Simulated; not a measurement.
# Relaxation of HfZr3Si2

Theory: DFT r2SCAN, scalar-relativistic, plane waves, PAW. Settings: 500 eV cutoff, 8×6×6 k-mesh, Gaussian smearing of 0.10 eV, no spin polarisation.

What was changed: 6 of 8 Hf sites taken by Zr, cell and atoms relaxed.

Spin–orbit coupling is left out, which can shift energies with elements as heavy as these.

Command:

```bash
dft run input.yaml --threads 2 --pin off --max-ram 5120MiB --backend cpu --events-out ev --progress --plain --runs-dir out
```

Input:

```yaml
crystal:
  lattice:
    - [0.0, 0.0, 5.2627788604]
    - [6.6128250324, 0.0, 0.0]
    - [0.0, 6.6128250324, 0.0]
  atoms:
    - { symbol: Zr, position: [0.5, 0.1573132466, 0.3426867534] }
    - { symbol: Zr, position: [0.0, 0.6573132466, 0.8426867534] }
    - { symbol: Zr, position: [0.5, 0.3426867534, 0.8426867534] }
    - { symbol: Zr, position: [0.0, 0.8426867534, 0.3426867534] }
    - { symbol: Hf, position: [0.0, 0.3426867534, 0.1573132466] }
    - { symbol: Zr, position: [0.5, 0.8426867534, 0.6573132466] }
    - { symbol: Zr, position: [0.0, 0.1573132466, 0.6573132466] }
    - { symbol: Hf, position: [0.5, 0.6573132466, 0.1573132466] }
    - { symbol: Si, position: [0.75, 0.0, 0.0] }
    - { symbol: Si, position: [0.25, 0.5, 0.5] }
    - { symbol: Si, position: [0.25, 0.0, 0.0] }
    - { symbol: Si, position: [0.75, 0.5, 0.5] }
basis:
  ecutwfc: 500
kpoints:
  mp_grid: { grid: [8, 6, 6] }
hamiltonian:
  xc: r2scan
scf:
  occupations: { method: gaussian, width: 0.1 }
output:
  forces: true
  stress: true
  eigenvalues: true
relax:
  adjacent_minimum: "off"
  f_tol: 0.015
  max_steps: 60
  cell: { stress_tol: 0.15 }
```

F is the free energy. Steps run on the plane waves of an earlier cell, but the last one, and at times one on the way, on a freshly chosen basis, so a repeated geometry can differ a little in energy.

Steps:

```csv
step,F − F(1) (eV),largest force component (eV/Å),V (Å³/atom),P (GPa)
1,0.0000,0.127,19.178,0.03
2,0.0018,0.145,19.184,-0.02
3,-0.0026,0.013,19.183,-0.01
4,-0.0026,0.013,19.183,-0.01
```

Relaxed structure:

```
CELL_PARAMETERS angstrom
0.00000 0.00000 5.26019
6.61505 0.00000 0.00000
0.00000 6.61560 0.00000
ATOMIC_POSITIONS crystal
Zr 0.50000 0.15701 0.34262
Zr 0.00000 0.65760 0.84317
Zr 0.50000 0.34240 0.84317
Zr 0.00000 0.84299 0.34262
Hf 0.00000 0.34315 0.15759
Zr 0.50000 0.84239 0.65720
Zr 0.00000 0.15761 0.65720
Hf 0.50000 0.65685 0.15759
Si 0.75000 0.00000 0.00095
Si 0.25000 0.50000 0.49847
Si 0.25000 0.00000 0.00095
Si 0.75000 0.50000 0.49847
```

The structure is orthorhombic, space group Pma2 (No. 28). Conventional cell: a = 5.260 Å, b = 6.615 Å, c = 6.616 Å, α = 90.00°, β = 90.00°, γ = 90.00°. Zr (site symmetry m) has 4 Si at 2.81 to 2.82 Å and 1 Zr at 2.94 Å and 2 Hf at 3.15 Å as nearest neighbours. Zr (site symmetry m) has 4 Si at 2.82 to 2.83 Å and 1 Hf at 2.94 Å and 2 Zr at 3.15 Å as nearest neighbours. Around Hf (site symmetry m) lie 4 Si at 2.81 to 2.82 Å and 3 Zr at 2.94 to 3.15 Å. Zr (site symmetry m) has 4 Si at 2.82 to 2.83 Å and 3 Zr at 2.94 to 3.15 Å as nearest neighbours. Si (site symmetry 2) is surrounded by 2 Si at 2.63 Å and 6 Zr at 2.81 to 2.83 Å and 2 Hf at 2.82 Å. Around Si (site symmetry 2) lie 2 Si at 2.63 Å and 2 Hf at 2.81 Å and 6 Zr at 2.82 to 2.83 Å.

The run converged. Time: 4.6 min on 2 threads of Intel(R) Xeon(R) 6975P-C (Granite Rapids), with other jobs on the host, peak memory 1.9 GiB.